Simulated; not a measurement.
The relaxed structure here is a generated cell of GaSb: the first start was made by placing the elements on the sites of a structure type, and the end was not matched to a known phase here, so it may be hypothetical. Known forms of GaSb include space group No. 216.

A relaxed structure of GaSb. Space group Pm-3m (No. 221), CsCl type. Method: r2SCAN (plane waves to 500 eV, PAW, scalar-relativistic).

```xyz
2
Lattice="3.5798 0.0000 0.0000 0.0000 3.5798 0.0000 0.0000 0.0000 3.5798" Properties=species:S:1:pos:R:3 pbc="T T T"
Ga     0.0000     0.0000     0.0000
Sb     1.7899     1.7899     1.7899
```

| Item | Result |
|---|---|
| Volume per atom | 22.94 Å³ |
| Band gap | zero (metallic) |
| Density of states at the Fermi level | about 0.75 states/eV/atom (0.05 eV Fermi–Dirac broadening, 13×13×13 k-mesh) |
| Shortest distances | Ga–Sb 3.10 Å; Sb–Sb 3.58 Å; Ga–Ga 3.58 Å |
| k-mesh | 13×13×13 |

No spin polarisation in the result.

The run could not lose the symmetry of its start, so the end can be a saddle point.

All atoms sit on sites fixed by symmetry, so only the cell could relax.
